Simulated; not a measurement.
CF4 on a (100) slab of W (Im-3m (No. 229)), 4 planes, outer planes W (top) and W (bottom), 1 a cell of 39.9 Å², relaxed and still whole (its atoms last):

```yaml
crystal:
  lattice:
    - [6.31875, 0.00000, 0.00000]
    - [0.00000, 6.31875, 0.00000]
    - [0.00000, 0.00000, 24.89856]
  atoms:
    - { symbol: W, position: [0.25000, 0.75000, 0.32130] }
    - { symbol: W, position: [0.25000, 0.25000, 0.32130] }
    - { symbol: W, position: [0.75000, 0.75000, 0.32130] }
    - { symbol: W, position: [0.75000, 0.25000, 0.32130] }
    - { symbol: W, position: [0.50000, 0.50000, 0.38475] }
    - { symbol: W, position: [0.50000, 0.00000, 0.38475] }
    - { symbol: W, position: [0.00000, 0.50000, 0.38475] }
    - { symbol: W, position: [0.00000, 0.00000, 0.38475] }
    - { symbol: W, position: [0.75473, 0.25473, 0.44941] }
    - { symbol: W, position: [0.74520, 0.74521, 0.44937] }
    - { symbol: W, position: [0.24518, 0.24522, 0.44937] }
    - { symbol: W, position: [0.25475, 0.75477, 0.44934] }
    - { symbol: W, position: [0.96951, 0.96967, 0.50962] }
    - { symbol: W, position: [0.03058, 0.53031, 0.50965] }
    - { symbol: W, position: [0.53026, 0.03014, 0.50962] }
    - { symbol: W, position: [0.46944, 0.46974, 0.50961] }
    - { symbol: F, position: [0.92182, 0.12702, 0.65396] }
    - { symbol: C, position: [0.84930, 0.31615, 0.66942] }
    - { symbol: F, position: [0.95724, 0.46881, 0.64403] }
    - { symbol: F, position: [0.64386, 0.33229, 0.65735] }
    - { symbol: F, position: [0.87543, 0.33763, 0.72236] }
```

All numbers below come from DFT PBE+D3(BJ), scalar-relativistic, plane waves, PAW. Settings: cutoff 420 eV, Γ-centred mesh 3×3×1 on the computed 21-atom cell, Gaussian smearing of 0.10 eV; no spin polarisation. The cell repeats along c with a dipole correction in the vacuum.

It binds with 0.36 eV a molecule against the clean slab and the free molecule (no zero-point or thermal terms); its shortest contact is F–W 3.40 Å. Take first-order desorption with no barrier to adsorption, no reaction on the face and an assumed prefactor of 10^13 s⁻¹.

Q: How long does a molecule stay at 473 K?

A: τ = ν⁻¹·exp(E/k_BT) with k_BT = 0.0408 eV: E/k_BT = 8.8, so τ ≈ 7×10^-10 s. At about one hit a site a second (10⁻⁶ mbar) the coverage is near τ × 1 s⁻¹, so a layer needs more than atmospheric pressure.

Q: Where does its peak lie in a desorption experiment heated at 5 K/s?

A: The peak obeys E/(k_B·T_p²) = (ν/β)·exp(−E/k_BT_p). Solving gives T_p ≈ 140 K (E/k_BT_p = 29.9). An error of 0.1 eV in E moves it by about 39 K, and larger molecules have larger prefactors, which lowers it.

Q: Is this physisorption or chemisorption?

A: The tightest contact, F–W 3.40 Å, is 1.55 times the sum of covalent radii, and deformation and lateral interaction add up to -0.19 eV; about 0.02 e cross the plane between them. This is physisorption.

Spin polarisation was left out, and a magnetic state may lie lower. An atom lies near a switch of its D3 coefficient C6 between reference coordination numbers, so the dispersion energy changes steeply there and can make or shift the minimum.

Wall-clock times, where recorded: PBE+D3(BJ) cell relaxation, 1.4 s on 4 threads; PBE+D3(BJ) single point (3 runs, 5 to 21 atoms), 3.2 to 19 s each on 8 threads; PBE+D3(BJ) relaxation (4 runs, 5 to 21 atoms), 12 s to 8 min each on 4 to 8 threads. They ran on various Arm Neoverse and Intel Xeon processors. Launch command of the longest: `dft run input.yaml --threads 8 --pin off --max-ram 20480MiB --backend cpu --events-out ev --progress --plain --runs-dir out`. Each time covers all that its run computed. The hosts were shared, and the program was a development build.
